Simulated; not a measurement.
## Computed properties of In

In:
```cif
data_In8
_chemical_formula_sum 'In8'
_space_group_name_H-M_alt 'Cmce'
_space_group_IT_number 64
_space_group_name_Hall '-C 2ac 2'
_cell_length_a 5.17046
_cell_length_b 8.66163
_cell_length_c 5.05122
_cell_angle_alpha 90.000
_cell_angle_beta 90.000
_cell_angle_gamma 90.000
loop_
_atom_site_label
_atom_site_type_symbol
_atom_site_symmetry_multiplicity
_atom_site_Wyckoff_symbol
_atom_site_fract_x
_atom_site_fract_y
_atom_site_fract_z
_atom_site_occupancy
In1 In 8 f 0.00000 0.34372 0.41512 1
```
(The calculation used a cell of 4 atoms; values per cell refer to that cell.)

Space group Cmce (No. 64); conventional cell a = 5.1705 Å, b = 8.6616 Å, c = 5.0512 Å, α = 90.00°, β = 90.00°, γ = 90.00°.

Method: PBEsol (plane waves, PAW). Geometry: relaxed at this level of theory. Other levels are named where they apply.

### Cell and energy

```json
{
  "volume_per_atom": "28.28 Å³",
  "density": "6.74 g/cm³"
}
```

### Electronic structure

```json
{
  "electronic_character": "metallic (no gap)",
  "Density of states at the Fermi level": "0.18 states/eV per atom (mean over ±0.08 eV)",
  "Gap with spin–orbit coupling": "none (metallic)"
}
```

### Mechanics

```json
{
 "Bulk modulus (Birch–Murnaghan fit)": "39.1 GPa",
 "Pressure derivative B′": "5.4"
}
```

### Phonons

```json
{
  "highest_zone_centre_frequency": "158 cm^-1",
  "zone_centre_stability": "no imaginary mode at Γ"
}
```

The start of the workflow was typed in or built on a structure type; neither database checked (COD, Materials Project) lists it. It is not the phase usual at ambient conditions (space group No. 139). Symmetry was held in the PBEsol relaxation. As this level gives no gap, phonon frequencies hold no LO–TO term and depend on the k-mesh and smearing (Fermi–Dirac, 0.1 eV here). Axis ratios of metals converge slowly with the k-mesh, so a and c are less sure than the volume. Spin–orbit coupling is left out wherever it is not named.

Potentials: the earlier of the program's two PAW sets. The files were generated under PBE; for other functionals the program regenerates the frozen cores, and for LDA and PBEsol the local potential too.
